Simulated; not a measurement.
Relaxed-ion elastic tensor of TiS₂ (CdI2 type, space group No. 164) in GPa (Voigt order), the unnamed program at the r²SCAN+D4 level (PAW); density 3.18 g/cm³, 19.49 Å³ per atom.

```
 156  31.1   8.1  -2.7   0.0   0.0
31.1   156   8.1   2.7   0.0   0.0
 8.1   8.1  35.6   0.0   0.0   0.0
-2.7   2.7   0.0  11.6   0.0   0.0
 0.0   0.0   0.0   0.0  11.6  -2.7
 0.0   0.0   0.0   0.0  -2.7  62.5
```

Is the crystal mechanically stable?

Yes: the smallest eigenvalue of C is 11.5 GPa.

Work out the Voigt, Reuss and Hill averages.

K_V = 49.1, K_R = 28.9, K_H = 39.0; G_V = 37.2, G_R = 19.9, G_H = 28.6 GPa.

Give Young's modulus, Poisson's ratio, Pugh's ratio and the universal anisotropy index.

E = 9KG/(3K + G) = 68.9 GPa; ν = 0.21; K/G = 1.37 (brittle by the Pugh limit of 1.75); A_U = 5G_V/G_R + K_V/K_R − 6 = 5.04.

Estimate the sound speeds and the Debye temperature.

v_l = √((K + 4G/3)/ρ) = 4920 m/s, v_t = √(G/ρ) = 3000 m/s, mean 3310 m/s; Θ = (h/k)(3n/4πV)^(1/3) v_m = 366 K.

How much does each axis shrink under pressure?

Linear compressibilities β_i = Σ_j S_ij (j = 1 to 3): x 4.2, y 4.2, z 26 per TPa.

Space group P-3m1 (CdI2 type). The cell was relaxed with r²SCAN+D4 under the symmetry of its start; phonons on a q-mesh show no instability. No spin polarisation was allowed.

Potentials: the later of the program's two PAW sets.
